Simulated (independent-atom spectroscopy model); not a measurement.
Simulated survey. Each area is atoms × Dirac-Hartree-Slater cross section × dipole angular factor (unpolarised light) × TPP-2M mean free path, with flat transmission and tabulated elemental binding energies, so there are no chemical shifts. The TPP-2M gap parameter is set to 0, which shortens the paths if the solid is an insulator. Listed are full shells bound by more than 14 eV, with kinetic energy above 150 eV and area above 1 % of the strongest (a doublet is listed only if both partners pass the cuts on binding and kinetic energy, and then whole if its stronger partner passes 1 %); Auger lines and the 2s levels of N, O and F are left out, and shallow levels are bands in real solids. Conditions: photon energy 1486.7 eV, 54.7° between source and analyser; density 4.574 g/cm³.

Question: Which composition gives this spectrum?

| binding energy (eV) | relative intensity |
| --- | --- |
| 32.6 | 20.6 |
| 58.7 | 11.9 |
| 453.8 | 100.0 |
| 460.2 | 51.4 |
| 532.0 | 80.8 |
| 560.9 | 59.3 |

In this model the signal per atom, relative to the largest, is 1.00 for the peak at 453.8, 0.539 for the peak at 532.0.

A. Ti₂O₃
B. Ti₆O
C. TiO₂
D. Ti₂O

Answer: A. Assignments: 32.6 Ti 3p, 58.7 Ti 3s, 453.8 Ti 2p3/2, 460.2 Ti 2p1/2, 532.0 O 1s, 560.9 Ti 2s. Intensity over signal per atom gives Ti 100.0/1.00 ≈ 100, O 80.8/0.539 ≈ 150, in the ratio 2 : 3.
